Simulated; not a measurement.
Relaxed-ion elastic tensor of ZrN (rock salt, Fm-3m) in GPa (Voigt order), DFT-r²SCAN with PAW potentials; density 7.25 g/cm³, 12.06 Å³ per atom.

```
552  118  118  0.0  0.0  0.0
118  552  118  0.0  0.0  0.0
118  118  552  0.0  0.0  0.0
0.0  0.0  0.0  128  0.0  0.0
0.0  0.0  0.0  0.0  128  0.0
0.0  0.0  0.0  0.0  0.0  128
```

Task: Is the crystal mechanically stable?

Result: Yes: the smallest eigenvalue of C is 128 GPa.

Task: Work out the Voigt, Reuss and Hill averages.

Result: K_V = 262, K_R = 262, K_H = 262; G_V = 164, G_R = 154, G_H = 159 GPa.

Task: Give Young's modulus, Poisson's ratio, Pugh's ratio and the universal anisotropy index.

Result: E = 9KG/(3K + G) = 396 GPa; ν = 0.25; K/G = 1.65 (near the Pugh limit of 1.75, no verdict); A_U = 5G_V/G_R + K_V/K_R − 6 = 0.34.

Task: Estimate the sound speeds and the Debye temperature.

Result: v_l = √((K + 4G/3)/ρ) = 8090 m/s, v_t = √(G/ρ) = 4680 m/s, mean 5200 m/s; Θ = (h/k)(3n/4πV)^(1/3) v_m = 674 K.

Task: Give the Zener ratio and Young's modulus along [100], [110] and [111].

Result: A = 2C44/(C11 − C12) = 0.59; 1/E = S11 − 2(S11 − S12 − S44/2)Γ with Γ = 0, 1/4, 1/3 gives 511, 363, 331 GPa.

Task: Solve the Christoffel equation for the three sound speeds along [100], [110], [111].

Result: Eigenvalues of C_ijkl n_j n_l equal ρv². In km/s, slowest first: [100] 4.21, 4.21, 8.73; [110] 4.21, 5.48, 8.00; [111] 5.09, 5.09, 7.74.

The r²SCAN relaxation kept the symmetry of its start. No spin polarisation was allowed. With an odd number of electrons in the cell and no spin polarisation, the count alone makes it a metal. As this level gives no gap, shear constants depend on the k-mesh and smearing (Fermi–Dirac, 0.1 eV here).

Potentials: the earlier of the program's two PAW sets. The files were generated under PBE; for other functionals the program regenerates the frozen cores, and for LDA and PBEsol the local potential too.
